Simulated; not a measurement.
B2CO in space group P-4m2 (No. 115; B on 2g, C on 1a, O on 1c) under volume change, PBEsol in a plane-wave PAW code, shape and atoms relaxed at each volume.

```
V (Å³/atom)  E − E(relaxed) (meV/atom)  P (GPa)  gap on the k-mesh (eV)
-----------  -------------------------  -------  ----------------------
5.810                             55.1    33.08                    1.63
6.001                                ?        ?                       ?
6.193                              5.5     9.49                    1.59
6.384                              0.0    -0.01                    1.57
6.576                              5.0    -8.25                    1.55
6.767                                ?        ?                       ?
6.959                             41.5   -21.64                    1.48
```

### Question
Complete the blanks.

### Answer

- 6.767, E − E(relaxed) (meV/atom): 19.3
- 6.767, P (GPa): -15.42
- 6.767, gap on the k-mesh (eV): 1.52
- 6.001, E − E(relaxed) (meV/atom): 23.3
- 6.001, P (GPa): 20.44
- 6.001, gap on the k-mesh (eV): 1.61

### Question
What does a third-order Birch–Murnaghan fit give for V₀, B₀ and B′?

### Answer
V₀ = 6.38 Å³/atom, B₀ = 295 GPa, B′ = 3.7.

### Question
How does the gap respond to pressure near equilibrium?

### Answer
dE_g/d ln V ≈ -0.8 eV, so dE_g/dP = −(dE_g/d ln V)/B₀ ≈ 2.8 meV/GPa (for the gap sampled on this mesh).

The start of the workflow was typed in or built on a structure type; neither database checked (COD, Materials Project) lists it. Whether it is the stable phase at ambient conditions was not checked. The PBEsol relaxation kept the symmetry of its start; whether a distortion lowers the energy is not shown.

Potentials: the earlier of the program's two PAW sets. The files were generated under PBE; for other functionals the program regenerates the frozen cores, and for LDA and PBEsol the local potential too.
